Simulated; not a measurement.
A starting guess for Ta:

```
CELL_PARAMETERS angstrom
      0.00000     3.06456     3.06456
      3.06456     0.00000     3.06456
      3.06456     3.06456     0.00000
ATOMIC_POSITIONS crystal
  Ta 0.00000 0.00000 0.00000
  Ta 0.25000 0.25000 0.25000
```

### Question
What pressure does PBE (plane waves, PAW) find here?

### Answer
-0.8 GPa.

### Question
Cell and atoms are relaxed under the start's symmetry. What changes?

### Answer
The volume shrinks by 1.2 % and the energy changes by -1 meV/atom; space group Fd-3m. Structure at the end of this first relaxation, on a coarse k-mesh:
```
CELL_PARAMETERS angstrom
      0.00000     3.05276     3.05276
      3.05276     0.00000     3.05276
      3.05276     3.05276     0.00000
ATOMIC_POSITIONS crystal
  Ta 0.00000 0.00000 0.00000
  Ta 0.25000 0.25000 0.25000
```

The start of the workflow was typed in or built on a structure type; neither database checked (COD, Materials Project) lists it. It is not the phase usual at ambient conditions (space group No. 229). Symmetry was held in the PBE relaxation; whether a distortion lowers the energy is not shown. The run is not spin-polarised. Scalar-relativistic: spin–orbit coupling is off unless named, which matters more the heavier the elements.

Potentials: the earlier of the program's two PAW sets.
